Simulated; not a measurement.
With PBEsol in a plane-wave PAW code, InAs in the wurtzite structure (P6_3mc) relaxes to a = 4.294 Å, c = 7.056 Å. In has 4 nearest neighbours from 2.63 Å (tetrahedral); As has 4 nearest neighbours from 2.63 Å (tetrahedral). Against the elements it lies at -0.19 eV/atom, with no fitted shifts.

Electronic character: no gap, with almost no states at the Fermi level (zero-gap or semimetallic). HSE06 on the same cell gives 0.47 eV (a hybrid on a coarse mesh can open a false gap in a semimetal). Gap from PBEsol with spin–orbit coupling: none (metallic).

The bulk modulus is 55.4 GPa. The relaxed-ion elastic constants in GPa are C11 = 93.1, C12 = 41.5, C13 = 30.5, C33 = 108, C44 = 21.6. The elastic constants imply a Debye temperature near 236 K. The highest mode at Γ lies at 211 cm⁻¹.

The first step of the workflow began from a Materials Project structure, measured or hypothetical; the Crystallography Open Database copy checked does not list it. It is not the phase usual at ambient conditions (space group No. 216). The cell was relaxed with PBEsol under the symmetry of its start; of distortions, only those at the zone centre were tested. As this level gives no gap, shear constants depend on the k-mesh and smearing (Fermi–Dirac, 0.1 eV here). As this level gives no gap, phonon frequencies hold no LO–TO term and depend on the k-mesh and smearing (Fermi–Dirac, 0.1 eV here). The references are the lowest solids computed at this level, not always the standard phases. Spin–orbit coupling is left out wherever it is not named.

Potentials: the later of the program's two PAW sets.
